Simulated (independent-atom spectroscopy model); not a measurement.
**Li₃TiNi₄O₈: ion backscattering**

Material: Li₃TiNi₄O₈, density 4.908 g/cm³ (from a DFT-relaxed cell). Simulated ion backscattering from a thin film (Rutherford cross sections with L'Ecuyer screening, mean atomic weights, no energy loss or resonances); ideal resolution, and atoms about as light as the ion give no peak.

Input settings:

```yaml
task: "rbs"
elements: ["Li", "Ti", "Ni", "O"]
counts: [3, 1, 4, 8]
density: 4.908   # g/cm^3
ion: "He"
ion_energy: 2.3   # MeV
scattering_angle: 170   # deg
```

Conditions: 2.3 MeV ⁴He ions, scattering angle 170°.

```tsv
energy (keV)	assignment	relative intensity	kinematic factor	cross section (b/sr)
169	Li	0.39	0.0733	0.00403
834	O	14.6	0.3625	0.0560
1649	Ti	15.4	0.7170	0.474
1754	Ni	100.0	0.7625	0.770
```

**Question.** How do the shares of the listed intensity compare with the atomic fractions?

**Answer.** Ni: 76.7 % of the intensity, 25.0 % of the atoms; Ti: 11.8 % of the intensity, 6.2 % of the atoms; O: 11.2 % of the intensity, 50.0 % of the atoms; Li: 0.3 % of the intensity, 18.8 % of the atoms. The Rutherford cross section grows roughly as Z².
